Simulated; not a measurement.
## Elastic constants of MnZn: input and output

Theory: DFT PBEsol, scalar-relativistic, plane waves, PAW.

Launched with:
```bash
dft run input.yaml --threads 1 --pin off --max-ram 3072MiB --backend cpu --events-out ev --progress --plain --runs-dir out
```

Input (bare energies are in eV):
```yaml
crystal:
  lattice:
    - [2.9364152441, 0.0, 0.0]
    - [0.0, 2.9364152441, 0.0]
    - [0.0, 0.0, 2.9364152441]
  atoms:
    - { symbol: Mn, position: [0.0, 0.0, 0.0], spin: 3.0 }
    - { symbol: Zn, position: [0.5, 0.5, 0.5] }
basis:
  ecutwfc: 420
kpoints:
  mp_grid: { grid: [14, 14, 14] }
hamiltonian:
  xc: pbesol
scf:
  occupations: { method: gaussian, width: 0.2 }
output:
  forces: true
  stress: true
  eigenvalues: true
  populations: true
magnetization:
  spin_polarized: true
elastic:
  mode: relaxed_ion
  amplitude: 0.005
```

From the output:
```
--- Elastic constants: 2 strain directions × 4 members + reference (group order 48) ---
  dense FFT box of the reference and of every strained cell: 20×20×20
  strains applied: 11, 23; error gains: componentwise 1.00 (the most a stress slope's error grows in a printed constant), spectral 1.73 (1 for all six strains in a standard setting)
  C = ∂σ_k/∂η_j (tension-positive GPa; Voigt order 11 22 33 23 13 12):
       155.385    131.800    131.800     -0.000     -0.000     -0.000
       131.800    155.385    131.800     -0.000     -0.000     -0.000
       131.800    131.800    155.385     -0.000     -0.000     -0.000
        -0.000     -0.000     -0.000    124.652      0.000      0.000
         0.000      0.000     -0.000      0.000    124.652      0.000
        -0.000     -0.000      0.000      0.000      0.000    124.652
  reference stress σ⁰ (GPa):      0.000      0.000      0.000     -0.000     -0.000     -0.000
  C* (energy form; C + prestress term) asymmetry max|C*_kj − C*_jk| = 1.137e-13 GPa — a small one proves nothing (zero by symmetry where the batch's group is 432, −43m or m−3m); a large one is finite-difference/SCF noise where every solve ...
  moduli (Voigt/Reuss/Hill, GPa): K = 139.66/139.66/139.66   G = 79.51/25.82/52.66   E = 140.35   ν = 0.333
  mechanically stable: yes (min eigenvalue of sym C = 23.59 GPa)
  strain η (Voigt 11):  stress-route row diagonal C_11 = 155.39 GPa, energy-path curvature d²(F+E_count+ΔE)/dδ²/Ω₀ = 155.53 GPa
    cells at ±δ against ±2δ: C11 155.05 and 154.06 GPa, apart by 0.64 % of the column's largest entry
         δ    σ_11 (GPa) F (eV) n_scf n_hpsi n_pw
    -1.000e-2      -1.6483       -7149.4458972      12  272067    508   relax 0 steps, max|allowed force component| 6.31e-30 eV/Å
    -5.000e-3      -0.8016       -7149.4468588       8  237339    508   relax 0 steps, max|allowed force component| 5.52e-30 eV/Å
     5.000e-3       0.7489       -7149.4468760       9  269184    514   relax 0 steps, max|allowed force component| 1.58e-30 eV/Å
     1.000e-2       1.4330       -7149.4460087      10  236031    514   relax 0 steps, max|allowed force component| 1.97e-31 eV/Å
  strain η (Voigt 23):  stress-route row diagonal C_44 = 124.65 GPa, energy-path curvature d²(F+E_count+ΔE)/dδ²/Ω₀ = 124.75 GPa
    cells at ±δ against ±2δ: C44 124.64 and 124.61 GPa, apart by 0.02 % of the column's largest entry
         δ    σ_23 (GPa) F (eV) n_scf n_hpsi n_pw
    -1.000e-2      -1.2461       -7149.4461907      10  379105    509   relax 0 steps, max|allowed force component| 7.69e-30 eV/Å
    -5.000e-3      -0.6232       -7149.4469283       6  277195    510   relax 0 steps, max|allowed force component| 2.43e-29 eV/Å
     5.000e-3       0.6232       -7149.4469283       6  272251    510   relax 0 steps, max|allowed force component| 1.93e-29 eV/Å
     1.000e-2       1.2461       -7149.4461907       9  330036    509   relax 0 steps, max|allowed force component| 1.00e-28 eV/Å
--- Löwdin populations: 2 sites ---
  site symbol q [e]    m [muB]
     0     Mn     15.1383     2.9056
     1     Zn     11.1575    -0.0170
  spilling = 0.026082 (of n_electrons = 27.000000)
```

It took 2.4 min on 1 thread of Arm Neoverse V2 (shared host), peak memory 0.65 GiB.

In a metal, frequencies and elastic constants depend on the k mesh and the smearing, soft modes and shear constants most.